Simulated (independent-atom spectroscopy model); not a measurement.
# Angle-resolved photoemission from 2.8 nm Ag on SiO₂

Simulated: angle-resolved photoelectron peak ratio of a uniform film on a substrate, with effective attenuation lengths from TPP-2M inelastic mean free paths (nominal band gaps) corrected for elastic scattering by the single-scattering albedo, Dirac-Hartree-Slater cross sections, magic-angle geometry in the dipole approximation. Angles are from the surface normal. Film Ag (9.37 g/cm³) on SiO₂ (2.2 g/cm³), photon energy 5414.7 eV, peaks Ag 2p3/2 (film) and Si 1s (substrate).

Attenuation lengths: 2.25 nm for the film peak in the film, 3.65 nm for the substrate peak in the film and 8.08 nm in the substrate.

The ratio is R = R∞·[1 − exp(−d/(L_f cos θ))]/exp(−d/(L_s cos θ)), with L_f and L_s the first two lengths and R∞ = 3.426 the ratio of the bulk signals, which holds the third.

| emission angle (°) | film/substrate ratio |
| --- | --- |
| 0 | 5.26 |
| 10 | 5.36 |
| 20 | 5.70 |
| 30 | 6.34 |
| 40 | 7.50 |
| 45 | 8.40 |
| 50 | 9.68 |
| 55 | 11.6 |
